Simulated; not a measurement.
NiO (nearly rock salt, R-3m) under volume change, r²SCAN (plane waves, PAW), shape and atoms relaxed at each volume.

| V (Å³/atom) | E − E(relaxed) (meV/atom) | P (GPa) |
|---|---|---|
| 8.205 | 58.6 | 25.22 |
| 8.476 | 24.6 | 15.40 |
| 8.746 | (withheld) | (withheld) |
| 9.017 | 0.0 | -0.01 |
| 9.287 | 5.2 | -6.03 |
| 9.558 | (withheld) | (withheld) |
| 9.828 | 42.4 | -15.49 |

Problem. Complete the blanks.

Solution. 
- 9.558, E − E(relaxed) (meV/atom): 19.8
- 9.558, P (GPa): -11.14
- 8.746, E − E(relaxed) (meV/atom): 5.8
- 8.746, P (GPa): 7.07

Problem. What does a third-order Birch–Murnaghan fit give for V₀, B₀ and B′?

Solution. V₀ = 9.02 Å³/atom, B₀ = 217 GPa, B′ = 4.4.

The cell lies within 0.08 Å of space group Fm-3m (rock salt), so the lower symmetry may be a remainder of the relaxation or due to the spin order. Symmetry was held in the r²SCAN relaxation, as lowered by the spin order. The final state is antiferromagnetic, chosen from 3 collinear starts compared on coarse meshes (ties went to the first, and starts can fall back to one state), not a proven ground state. Textbook magnetic order: antiferromagnetic. Other orbital occupations within this spin state were not tried. No Hubbard U is applied.

Potentials: the later of the program's two PAW sets.
